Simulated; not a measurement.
## Li₂ThN₂ and a variant

Base: a COD entry, its atoms then relaxed with PBE in this cell.

```
Li Th N
1.0
     6.39800    0.00000    0.00000
    -3.19900    5.54083    0.00000
     0.00000    0.00000    5.54700
Li Th N
6 3 6
Direct
  0.36772 0.05701 0.58987
  0.94299 0.31071 0.58987
  0.68929 0.63228 0.58987
  0.63228 0.94299 0.41013
  0.05701 0.68929 0.41013
  0.31071 0.36772 0.41013
  0.00000 0.00000 0.00000
  0.33333 0.66667 0.97184
  0.66667 0.33333 0.02816
  0.33020 0.98842 0.22752
  0.01158 0.34178 0.22752
  0.65822 0.66980 0.22752
  0.66980 0.01158 0.77248
  0.98842 0.65822 0.77248
  0.34178 0.33020 0.77248
```

Sites (sets of like atoms) are named by element and the number of their first atom in this list.

The numbers come from a DFT calculation (PBE, plane waves and PAW, scalar-relativistic, 420 eV cutoff, Γ-centred 5×5×5 k-points, Fermi–Dirac smearing 0.02 eV).

Gradients in 10²¹ V/m²:

```csv
site,atoms,V_zz base,η base,V_zz variant,η variant
Li1,1,0.25,0.99,0.23,0.76
Li2,"2, 3",0.25,0.99,0.25,0.98
Li4,4,0.25,0.99,-0.28,0.67
Li5,5,0.25,0.99,-0.26,0.90
Li6,6,0.25,0.99,0.26,0.93
Th7,7,32.9,0.00,35.3,0.31
Th8,8,35.2,0.00,37.4,0.21
Th9,9,35.2,0.00,39.2,0.09
N10,10,-1.13,0.54,1.65,0.52
N11,11,-1.13,0.54,-1.23,0.53
N12,12,-1.13,0.54,-1.07,0.61
N13,13,-1.13,0.54,-1.18,0.61
N14,14,-1.13,0.54,-1.16,0.55
N15,15,-1.13,0.54,-1.19,0.45
```

(1) Which change was made?
A. atom 10 (N) moved by 0.15 Å along (-0.078, -0.039, -0.122) Å
B. volume scaled by 0.95, ions at fixed fractional positions
C. volume scaled by 1.02, ions at fixed fractional positions
D. z compressed by 1 %, ions at fixed fractional positions

Answers

(1) A. It leaves 15 symmetry-distinct sites where the base has 4, which no other option does. The largest change of V_zz along a kept axis is on Th9, from 35.2 to 39.2. The whole tensor moves most on Th7, by 8.40 along its most changed direction. In per cent, |V_zz| changes by +6 to +12 on Th, -5 to +9 on N (all sites that start above 0.5, bar those whose gradient vanishes or changes sign or whose main axis turns by over 40°). Where |V_zz| stays above 0.1 and the axes keep their order, η moves most on Th7, from 0.00 to 0.31. On N10, Li5, Li4 the largest principal value lies along another axis in the second run, so the two V_zz can't be compared directly.

Spin–orbit coupling is left out, which shifts gradients on Th by tens of per cent. With these PAW files V_zz is typically within 2 to 3 % of all-electron values, but misses above 10 % occur on Li.
For the variant: The atoms aren't relaxed after the move (largest force 1.2 eV/Å).

Cost: 5 timed runs behind this (inputs of 15 atoms) needed 27 s to 2.3 min of wall time each (median 29 s), on one thread of Arm Neoverse V2. Launch command: `dft run input.yaml --threads 1 --pin off --max-ram 3072MiB --backend cpu --events-out ev --progress --plain --runs-dir out`. The hosts were shared with other jobs. The program was a development build.
